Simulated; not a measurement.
# How far is this Y2Al3Si2 from the hull?

The calculation used DFT PBE, scalar-relativistic, plane waves, PAW. All cells share a 420 eV cutoff and Γ-centred k meshes spaced about 0.3 Å⁻¹ or finer (0.25 for metals, 2π included). No spin polarisation.

Formation energies are uncorrected and refer to the elements' standard structures at the same level.

These are static total energies at zero pressure.

The competitors are the elements and 17 reference phases of this chemical system (from databases or known types, among them Y12Al7Si, Y2Al, Y2Al3Si2, Y2AlSi2, Y3Al, Y3Al2, Y3Si, Y5Al3), relaxed at the same level; other known phases may be missing.

The candidate was reached from: a cell proposed by chemical analogy.

Space group P4/mmm (No. 123). a = 3.981 Å, b = 3.981 Å, c = 8.648 Å, α = 90.00°, β = 90.00°, γ = 90.00°
```json
{"atom": "Y", "site": "2g", "symmetry": "4mm", "x": "0.0000", "y": "0.0000", "z": "0.7930"}
{"atom": "Al", "site": "2e", "symmetry": "mmm.", "x": "0.0000", "y": "0.5000", "z": "0.5000"}
{"atom": "Al", "site": "1c", "symmetry": "4/mmm", "x": "0.5000", "y": "0.5000", "z": "0.0000"}
{"atom": "Si", "site": "2h", "symmetry": "4mm", "x": "0.5000", "y": "0.5000", "z": "0.7005"}
```

Problem. Is it stable, and against what?

Solution. Not the lowest form: another structure of the same formula lies lower. Its formation energy is -0.422 eV/atom. The lowest competing phase at this composition is this:

```json
{"phase": "Y2Al3Si2", "space group": "C2/m (No. 12)", "source": "COD", "share of atoms": "1.0000", "ΔE_f (eV/atom)": "-0.559"}
```

The candidate lies 137 meV/atom above this phase (138 meV/atom from unrounded values). The candidate matches no cell in the subsets of the Crystallography Open Database and the Materials Project at hand. It is metastable at best. Phonons aren't part of this comparison.
